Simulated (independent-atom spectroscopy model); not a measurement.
## X-ray reflectivity of LiF / Zr / AlAs / SrTiO₃

Model calculation of the specular X-ray reflectivity by Parratt recursion with Névot-Croce roughness and Henke factors; no beam divergence or background; θ is the grazing angle of incidence, not 2θ. Photon energy 8047.8 eV; layers from the top.

```tsv
layer	density (g/cm³)	thickness (nm)	roughness of its top (nm)
LiF	2.61	41.5	0.6
Zr	6.15	3.88	0.85
AlAs	3.54	5.18	0.17
SrTiO₃	5.12	substrate	0.36
```

(θ (°), log₁₀ R): (0.070, 0.00), (0.090, 0.00), (0.110, 0.00), (0.130, 0.00), (0.150, 0.00), (0.170, 0.00), (0.190, -0.01), (0.210, -0.01), (0.230, -0.03), (0.250, -0.13), (0.270, -0.09), (0.290, -0.35), (0.310, -0.40), (0.330, -1.59), (0.350, -1.49), (0.370, -2.53), (0.390, -1.35), (0.410, -1.12), (0.430, -1.36), (0.450, -1.82), (0.470, -1.48), (0.490, -1.30), (0.510, -1.47), (0.530, -1.90), (0.550, -1.87), (0.570, -1.63), (0.590, -1.69), (0.610, -2.06), (0.630, -2.44), (0.650, -2.16), (0.670, -2.06), (0.690, -2.28), (0.710, -2.89), (0.730, -3.11), (0.750, -2.68), (0.770, -2.64), (0.790, -2.93), (0.810, -3.75), (0.830, -4.12), (0.850, -3.29)

The reflectivity stays below one half from 0.29° on. Away from its ends the grid shows 8 minima deeper than 0.02 in log₁₀ R, and log₁₀ R is -3.3 at 0.85°.
